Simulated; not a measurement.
The cell below belongs to a search over invented structures; it isn't taken from experiment.

Input and command of a plane-wave DFT calculation:

```yaml
crystal:
  lattice:
    - [4.1623567004, 0.0, 0.0]
    - [-2.0811783502, 3.6047066422, 0.0]
    - [0.0, 0.0, 6.8353782582]
  atoms:
    - { symbol: Mg, position: [0.3333333333, 0.6666666667, 0.7492350596] }
    - { symbol: Mg, position: [0.6666666667, 0.3333333333, 0.2677277125] }
    - { symbol: Te, position: [0.0, 0.0, 0.951220699] }
    - { symbol: S, position: [0.3333333333, 0.6666666667, 0.397816529] }
basis:
  ecutwfc: 420
kpoints:
  mp_grid: { grid: [6, 6, 4] }
hamiltonian:
  xc: pbe
scf:
  occupations: { method: gaussian, width: 0.02 }
output:
  forces: true
  stress: true
  eigenvalues: true
relax:
  adjacent_minimum: "off"
  f_tol: 0.01
  max_steps: 80
  cell: { stress_tol: 0.05 }
```

```bash
dft run input.yaml --threads 1 --pin off --max-ram 2560MiB --backend cpu --events-out ev --progress --plain --runs-dir out
```

Processor: AMD EPYC 7571, 1 thread, on a host shared with other jobs.

Question: Estimate time, memory and problem size.

Answer: About 61 s, peak memory 0.42 GiB. It solves 26 bands at 24 k points (after reduction by symmetry) with about 1997 plane waves (on the last cell), in 23 SCF iterations over 4 ionic steps.
